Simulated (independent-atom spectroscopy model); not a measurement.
## X-ray reflectivity of CdTe / Si

Calculated: specular X-ray reflectivity by Parratt recursion with Névot-Croce roughness and Henke factors; no beam divergence or background; θ is the grazing angle of incidence, not 2θ. Photon energy 6930.3 eV; layers from the top.

```
layer  density (g/cm³)  thickness (nm)  roughness of its top (nm)
 CdTe             5.42            7.97                       0.44
   Si             2.33       substrate                       0.24
```

(θ (°), log₁₀ R): (0.100, -0.04), (0.150, -0.06), (0.200, -0.09), (0.250, -0.16), (0.300, -0.38), (0.350, -0.56), (0.400, -0.75), (0.450, -0.97), (0.500, -1.21), (0.550, -1.50), (0.600, -1.84), (0.650, -2.23), (0.700, -2.68), (0.750, -3.00), (0.800, -2.94), (0.850, -2.79), (0.900, -2.70), (0.950, -2.68), (1.000, -2.71), (1.050, -2.79), (1.100, -2.93), (1.150, -3.11), (1.200, -3.36), (1.250, -3.68), (1.300, -4.09), (1.350, -4.39), (1.400, -4.24), (1.450, -3.99), (1.500, -3.83), (1.550, -3.74), (1.600, -3.72), (1.650, -3.76), (1.700, -3.84), (1.750, -3.98), (1.800, -4.18), (1.850, -4.46), (1.900, -4.87), (1.950, -5.45), (2.000, -5.54), (2.050, -5.08), (2.100, -4.79), (2.150, -4.62), (2.200, -4.55), (2.250, -4.53), (2.300, -4.57), (2.350, -4.67), (2.400, -4.81), (2.450, -5.04), (2.500, -5.37), (2.550, -5.91), (2.600, -7.31), (2.650, -6.39), (2.700, -5.76), (2.750, -5.47), (2.800, -5.32), (2.850, -5.25), (2.900, -5.24), (2.950, -5.29), (3.000, -5.39), (3.050, -5.55)

The reflectivity stays below one half from 0.3° on. Away from its ends the grid shows 4 minima deeper than 0.02 in log₁₀ R, and log₁₀ R is -5.6 at 3.05°.
